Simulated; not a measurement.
BeSnN2:
```
CELL_PARAMETERS angstrom
      1.50822     0.87077     4.75354
     -1.50822     0.87077     4.75354
      0.00000    -1.74154     4.75354
ATOMIC_POSITIONS crystal
  Be 0.00000 0.00000 0.00000
  Sn 0.50000 0.50000 0.50000
  N  0.74316 0.74316 0.74316
  N  0.25684 0.25684 0.25684
```

Cartesian axes are those of the cell as given.

Task: Give the high-frequency dielectric tensor and the Born effective charge tensors of the independent atoms from DFPT, LDA (plane waves, PAW).

Result: 
ε∞:
```
7.87  0.00  0.00
0.00  7.87  0.00
0.00  0.00  7.59
```
Z* of atom 1 (Be), rows: field, columns: displacement, in e:
```
2.69  0.00  0.00
0.00  2.69  0.00
0.00  0.00  3.20
```
Z* of atom 2 (Sn), rows: field, columns: displacement, in e:
```
4.31  0.00  0.00
0.00  4.31  0.00
0.00  0.00  2.98
```
Z* of atom 3 (N), rows: field, columns: displacement, in e:
```
-3.50   0.00   0.00
 0.00  -3.50   0.00
 0.00   0.00  -3.09
```

Space group R-3m. The start of the workflow was typed in or built on a structure type; neither database checked (COD, Materials Project) lists it. Its standing as an ambient phase is unchecked. The cell was relaxed with LDA under the symmetry of its start. At this level the phase is dynamically unstable (imaginary phonons). A crystal of weakly bound units computed without a dispersion correction: the cell and the soft elastic constants depend strongly on that. Spin–orbit coupling is left out wherever it is not named.

Potentials: the earlier of the program's two PAW sets. The files were generated under PBE; for other functionals the program regenerates the frozen cores, and for LDA and PBEsol the local potential too.
